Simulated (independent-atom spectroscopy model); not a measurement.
Model calculation of the angle-resolved photoelectron peak ratio of a uniform film on a substrate, with effective attenuation lengths from TPP-2M inelastic mean free paths (nominal band gaps) corrected for elastic scattering by the single-scattering albedo, Dirac-Hartree-Slater cross sections, magic-angle geometry in the dipole approximation. Angles are from the surface normal. Film BN (1.95 g/cm³) on InP (4.81 g/cm³), photon energy 1253.6 eV, peaks N 1s (film) and In 3d5/2 (substrate).

Attenuation lengths: 2.35 nm for the film peak in the film, 2.25 nm for the substrate peak in the film and 1.61 nm in the substrate.

Q: The model is R = R∞·[1 − exp(−d/(L_f cos θ))]/exp(−d/(L_s cos θ)), with L_f and L_s the lengths of the film and substrate peaks in the film, and R∞ = 0.4777 the ratio of the two bulk signals. How thick is the film?

| emission angle (°) | film/substrate ratio |
| --- | --- |
| 0 | 36.4 |
| 10 | 38.9 |
| 20 | 48.3 |
| 30 | 71.8 |
| 40 | 139 |
| 45 | 223 |

A: d = 9.8 nm. At normal emission 1 − exp(−d/L_f) = 0.985 and exp(−d/L_s) = 0.0129, which gives R ≈ 36.4.
